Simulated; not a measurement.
GaNi3 (Cu3Au type), relaxed with PBEsol (plane waves, PAW): a = b = c = 3.5292 Å, α = β = γ = 90.00°.

- ΔH_f (eV/atom) = -0.32
- B₀ by P(V) fit (GPa) = 207
- spin order and moments (μB) = ferromagnetic; net 0.19 per atom; largest site about 0.3

The same phase is relaxed and computed with r²SCAN in the same code. What are the cell and these values now?

a = b = c = 3.539 Å, α = β = γ = 90.00°.

- ΔH_f (eV/atom): -0.28
- B₀ by P(V) fit (GPa): 203
- spin order and moments (μB): ferromagnetic; net 0.24 per atom; largest site about 0.4

Spin orders computed, not proven ground states: GaNi3, Cu3Au type with PBEsol ferromagnetic; GaNi3, Cu3Au type with r²SCAN ferromagnetic. Standing as an ambient phase not checked: GaNi3, Cu3Au type. Perhaps ordered models of mixed-site phases: GaNi3, Cu3Au type. All cells were relaxed under the symmetry of their starts (and spin orders); stability against distortions was not tested throughout. Spin–orbit coupling is left out wherever it is not named.

Potentials: the later of the program's two PAW sets.

The program is a plane-wave DFT code.

Formation energies count from the lowest solids of the elements computed at the same level, not from gases.
